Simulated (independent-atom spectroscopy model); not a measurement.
Simulated ion backscattering from a thin film (Rutherford cross sections with L'Ecuyer screening, mean atomic weights, no energy loss or resonances); ideal resolution, and atoms about as light as the ion give no peak. Conditions: 2 MeV ⁴He ions, scattering angle 170°.

Problem. Which composition gives this spectrum?

| energy (keV) | relative intensity |
| --- | --- |
| 725 | 100.0 |
| 1034 | 90.7 |
| 1194 | 96.5 |

In this model the signal per atom, relative to the largest, is 0.259 for the peak at 725, 0.627 for the peak at 1034, 1.00 for the peak at 1194.

A. Mg₂PO₁₀
B. Mg₂P₂O₇
C. Mg₃P₂O₈
D. Mg₂PO₄

Solution. C. Assignments: 725 O, 1034 Mg, 1194 P. Intensity over signal per atom gives O 100.0/0.259 ≈ 390, Mg 90.7/0.627 ≈ 140, P 96.5/1.00 ≈ 96, in the ratio 8 : 3 : 2.
